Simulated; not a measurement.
Starting cell, ZrS2 (CdI2 type):

```xyz
3
Lattice="3.6351 0.0000 0.0000 -1.8176 3.1481 0.0000 0.0000 0.0000 5.7198" Properties=species:S:1:pos:R:3 pbc="T T T"
Zr     0.0000     0.0000     0.0000
S      0.0000     2.0987     1.4605
S      1.8176     1.0494     4.2593
```

Scan: atom 1 (Zr, nearest neighbour S at 2.557 Å; its periodic images, 3.6 Å or more away, move with it) is displaced along Cartesian [110], direction (0.707, 0.707, 0.000) in Cartesian axes, by s. The other atoms stay.

Level of theory: PBE-D3(BJ) (plane waves to 420 eV, PAW, scalar-relativistic). k mesh 8×8×5 (Γ-centred), Fermi-Dirac smearing 0.05 eV. F∥ is the force on the atom along that direction. The PAW data are the program's earlier set. ZrS2 is run without spin polarisation. ZrS2 was relaxed with its symmetry unable to fall.

```
s (Å)   F∥ (eV/Å)
------  ---------
-0.260      1.428
-0.208      1.004
-0.156      0.662
-0.104      0.392
-0.052      0.179
0.000       0.000
0.052      -0.179
0.104      -0.392
0.156      -0.662
0.208      -1.004
0.260      -1.428
```

Q: What is the force constant k = d²E/ds² of this move at s = 0?

A: 3.34 eV/Å². The forces along the line at the two nearest points give (0.179 − (-0.179)) / (2·0.052) = 3.44 eV/Å²; the next pair corrects for the finite step.

(For displaced atoms, the force is minus the slope of the energy, and its curvature is a force constant, which sets phonon frequencies.)
